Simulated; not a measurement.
Fields on a plane of CdGeAs2 (chalcopyrite)

```yaml
crystal:
  lattice:
    - [-3.02366, 3.02366, 5.74486]
    - [3.02366, -3.02366, 5.74486]
    - [3.02366, 3.02366, -5.74486]
  atoms:
    - { symbol: Cd, position: [0.75000, 0.25000, 0.50000] }
    - { symbol: Cd, position: [0.00000, 0.00000, 0.00000] }
    - { symbol: Ge, position: [0.25000, 0.75000, 0.50000] }
    - { symbol: Ge, position: [0.50000, 0.50000, 0.00000] }
    - { symbol: As, position: [0.15172, 0.12500, 0.52672] }
    - { symbol: As, position: [0.59828, 0.62500, 0.47328] }
    - { symbol: As, position: [0.37500, 0.84828, 0.97328] }
    - { symbol: As, position: [0.87500, 0.40172, 0.02672] }
```

The slice is a (1 0 -1) plane (indices of the conventional cell) through the point (0.598, 0.625, 0.473) (fractional), spanned by u = [101] and v = [121] in vectors of this cell: u (6.05 Å) and v (12.98 Å, at 90° to u). It covers one period; positions are fractions (u, v).

Atoms on it: As at (0.00, 0.00); As at (0.50, 0.50). Other atoms lie within 1 Å of the plane.

Method: PBE (plane waves to 420 eV, PAW, scalar-relativistic). k mesh 8×8×8. Inside the PAW spheres the values are not all-electron values, and peaks at nuclei hang on which shells count as valence. CdGeAs2 was relaxed with its symmetry unable to fall. Relaxed CdGeAs2 has the space group of a phase filed in the COD or a table of measured cells, and wasn't matched to it further.

```
|**@@%%::..      ::####|
|@@@@::::::::..    ==%%|
|++::--++--::--      --|
|..::==++--::++::      |
|..::::--::--++--..    |
|----::::::----::::::::|
|++==::      ..::--::::|
|====..      ..::++++::|
|--..    ::++==::====::|
|..    ::##@@@@**::::::|
|      ++##**##@@++....|
|    ..**##xxxx@@##..  |
|      ++##**##@@++....|
|..    ::##@@@@**::::::|
|--..    ::++==::====::|
|====..      ..::++++::|
|++==::      ..::--::::|
|----::::::----::::::::|
|..::::--::--++--..    |
|..::==++--::++::      |
|++::--++--::--      --|
|@@@@::::::::..    ==%%|
|**@@%%::..      ::####|
|xx**@@--        --##++|
```
Scale: ten equal steps from 0.01 (start of ' ') to 0.75 (end of '@'), in the order ' .:-=+*#%@'. Values: electron localisation function (ELF). The map has 11 points along u (two characters each, u = 0 at the left) and 24 along v (v = 0 in the bottom row). Points within 0.5 Å of a nucleus are blanked (x), as the pseudised field means little there.

```
|7755442211000000223355|
|4444334433221100112233|
|2233556655332211001111|
|1133557755332211000000|
|1122334444332222111111|
|2222222222222222222222|
|3322111111111133444433|
|3322110000112244666644|
|2211110011223344666644|
|1111111133444444443322|
|0000112244666644332211|
|0000113355999955331100|
|0000112244666644332211|
|1111111133444444443322|
|2211110011223344666644|
|3322110000112244666644|
|3322111111111133444433|
|2222222222222222222222|
|1122334444332222111111|
|1133557755332211000000|
|2233556655332211001111|
|4444334433221100112233|
|7755442211000000223355|
|9977442211000000224477|
```
Scale: ten equal steps from -1.88 (start of '0') to 1.53 (end of '9'), in the order '0123456789'. Values: log₁₀ of the valence density in e/Å³. The map has 11 points along u (two characters each, u = 0 at the left) and 24 along v (v = 0 in the bottom row). The scale is logarithmic, as a density can span decades between atoms and voids.
